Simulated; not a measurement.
Relaxed candidate structures of Hf:

**A**
```
CELL_PARAMETERS angstrom
      0.00000     2.23897     2.23897
      2.23897     0.00000     2.23897
      2.23897     2.23897     0.00000
ATOMIC_POSITIONS crystal
  Hf 0.00000 0.00000 0.00000
```

**B**
```
CELL_PARAMETERS angstrom
      2.89445     0.00000     0.00000
      0.00000     2.89445     0.00000
      0.00000     0.00000     2.89445
ATOMIC_POSITIONS crystal
  Hf 0.00000 0.00000 0.00000
```

**C**
```xyz
4
Lattice="6.6600 0.0000 0.0000 0.0000 6.6600 0.0000 0.0000 0.0000 3.0080" Properties=species:S:1:pos:R:3 pbc="T T T"
Hf     4.8869     0.0000     0.0000
Hf     1.7731     0.0000     0.0000
Hf     0.0000     4.8869     1.5040
Hf     0.0000     1.7731     1.5040
```

**D**
```
Hf
1.0
    3.19266     0.00000     0.00000
   -1.59633     2.76492     0.00000
    0.00000     0.00000    10.19812
Hf
4
Direct
  0.00000   0.00000   0.00000
  0.00000   0.00000   0.50000
  0.33333   0.66667   0.25000
  0.66667   0.33333   0.75000
```

Task: Rank these by energy per atom (lowest first), as r2SCAN (plane waves to 500 eV, PAW, scalar-relativistic) gives it.

Result: D (reference), A (+0.03 eV/atom), B (+1.15 eV/atom), C (+1.27 eV/atom)

The lowest structure calculated, P6₃/mmc, hP2, hcp (Mg type), is not among these; it lies 0.06 eV/atom below the lowest of them. Each run could gain symmetry but not lose that of its start, so entries can be saddle points. From databases, or of a type measured for this composition: Fm-3m, cF4, fcc (Cu type); the others are generated cells (placed on structure types, drawn at random, substituted or restacked) that were not matched to a known phase here. Static energies at zero pressure. Each cell has its own k-point mesh; energy differences are given only to the digits this allows. No spin polarisation in the result.
